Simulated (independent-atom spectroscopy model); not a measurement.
**Ion backscattering of MnSb₄O₁₂**

Material: MnSb₄O₁₂, density 5.796 g/cm³ (from a DFT-relaxed cell). Simulated ion backscattering from a thin film (Rutherford cross sections with L'Ecuyer screening, mean atomic weights, no energy loss or resonances); ideal resolution, and atoms about as light as the ion give no peak.

Input settings:

```yaml
task: "rbs"
elements: ["Mn", "Sb", "O"]
counts: [1, 4, 12]
density: 5.796   # g/cm^3
ion: "He"
ion_energy: 2.0   # MeV
scattering_angle: 150   # deg
```

Conditions: 2 MeV ⁴He ions, scattering angle 150°.

```csv
energy (keV),assignment,relative intensity,kinematic factor,cross section (b/sr)
770,O,6.7,0.3848,0.0850
1523,Mn,6.0,0.7615,0.918
1769,Sb,100.0,0.8845,3.83
```

Problem. How do the shares of the listed intensity compare with the atomic fractions?

Solution. Sb: 88.8 % of the intensity, 23.5 % of the atoms; O: 5.9 % of the intensity, 70.6 % of the atoms; Mn: 5.3 % of the intensity, 5.9 % of the atoms. The Rutherford cross section grows roughly as Z².
